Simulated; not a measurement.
Space group Fm-3m (No. 225); a = 5.316 Å, b = 5.316 Å, c = 5.316 Å, α = 90.00°, β = 90.00°, γ = 90.00°

| atom | site | symmetry | x | y | z |
|---|---|---|---|---|---|
| Se | 4a | m-3m | 0.0000 | 0.0000 | 0.0000 |
| Zn | 4b | m-3m | 0.5000 | 0.5000 | 0.5000 |

All Zn atoms are moved by 0.15 Å along [111], the rest is kept.

Question: Give the symmetry of the changed crystal and its independent sites.

Answer: Trigonal, point group 3m (order 6, from 48), Pearson symbol hR2. (No energy is implied.) Sites in one of the equivalent settings:

Space group R3m, hexagonal axes (No. 160); a = 3.759 Å, b = 3.759 Å, c = 9.208 Å, α = 90.00°, β = 90.00°, γ = 120.00°

```
atom  site  symmetry       x       y       z
----  ----  --------  ------  ------  ------
Se      3a        3m  0.0000  0.0000  0.0000
Zn      3a        3m  0.0000  0.0000  0.4837
```

The structure was relaxed: r2SCAN, not spin-polarised, no dispersion term. This is a model phase: the elements were set into a structure type, and it need not exist. (spglib and pymatgen; tolerance 0.01 Å.)
